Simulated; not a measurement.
Hf₂GeB₂:
```xyz
5
Lattice="3.1486 0.0000 0.0000 -1.5743 2.7268 0.0000 0.0000 0.0000 7.6987" Properties=species:S:1:pos:R:3 pbc="T T T"
Hf     0.0000     1.8178     5.5194
Hf     0.0000     1.8178     2.1793
Ge     0.0000     0.0000     0.0000
B      0.0000     0.0000     3.8493
B      1.5743     0.9089     3.8493
```

Relaxed with PBEsol. Special points in fractions of this cell's reciprocal vectors: Γ (0.000, 0.000, 0.000); M (0.500, 0.000, 0.000); K (0.333, 0.333, 0.000); A (0.000, 0.000, 0.500); L (0.500, 0.000, 0.500); H (0.333, 0.333, 0.500).

List the band energies nearest the Fermi level at these points for DFT-PBEsol with spin–orbit coupling with PAW potentials.

In eV from the Fermi level; about four levels below and three above (degenerate sets whole), none deeper than 8.9 eV; points with the same levels are listed once.

```csv
k,below,above
Γ,-2.31 -2.31 -2.28 -2.28,0.93 0.93 0.99 0.99
M,-2.19 -2.19 -1.45 -1.45,1.70 1.70 2.58 2.58
K,-2.50 -2.29 -2.19 -0.09,0.10 1.66 1.72
A,-2.26 -2.26 -1.06 -1.06,0.88 0.88 0.99 0.99
L,-2.66 -2.66 -1.53 -1.53,1.01 1.01 1.64 1.64
H,-2.46 -2.33 -0.46 -0.24,2.92 3.10 3.10
```

Space group P-6m2. The start of the workflow was typed in or built on a structure type; neither database checked (COD, Materials Project) lists it. Its standing as an ambient phase is unchecked. Symmetry was held in the PBEsol relaxation; whether a distortion lowers the energy is not shown. The run is not spin-polarised.

Potentials: the earlier of the program's two PAW sets. The files were generated under PBE; for other functionals the program regenerates the frozen cores, and for LDA and PBEsol the local potential too.
